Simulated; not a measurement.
LuAlN2:
```cif
data_AlLuN2
_chemical_formula_sum 'Lu1 N2 Al1'
_space_group_name_H-M_alt 'P 1'
_space_group_IT_number 1
_cell_length_a 3.39801
_cell_length_b 3.39801
_cell_length_c 5.34423
_cell_angle_alpha 90.000
_cell_angle_beta 90.000
_cell_angle_gamma 120.000
loop_
_space_group_symop_operation_xyz
  'x, y, z'
loop_
_atom_site_label
_atom_site_type_symbol
_atom_site_fract_x
_atom_site_fract_y
_atom_site_fract_z
_atom_site_occupancy
Lu1 Lu 0.33333 0.66667 0.99434 1
N1 N 0.33333 0.66667 0.41375 1
Al1 Al 0.66667 0.33333 0.50641 1
N2 N 0.66667 0.33333 0.85550 1
```

Relaxed with PBEsol.

Decompose the optical modes at the zone centre into irreducible representations, and say which are infrared and Raman allowed.

Point group 3m: Γ_opt = 3A1 + 3E. Infrared: A1, E. Raman: A1, E.

Assign frequencies (DFPT, plane-wave PAW PBEsol; without the LO–TO term).

E 162, A1 322, E 440, A1 530, E 595, A1 694 cm⁻¹.

Space group P3m1. The start of the workflow was typed in or built on a structure type; neither database checked (COD, Materials Project) lists it. Whether it is the stable phase at ambient conditions was not checked. Symmetry was held in the PBEsol relaxation; whether a distortion lowers the energy is not shown. Spin–orbit coupling is left out wherever it is not named.

Potentials: the earlier of the program's two PAW sets. The files were generated under PBE; for other functionals the program regenerates the frozen cores, and for LDA and PBEsol the local potential too.
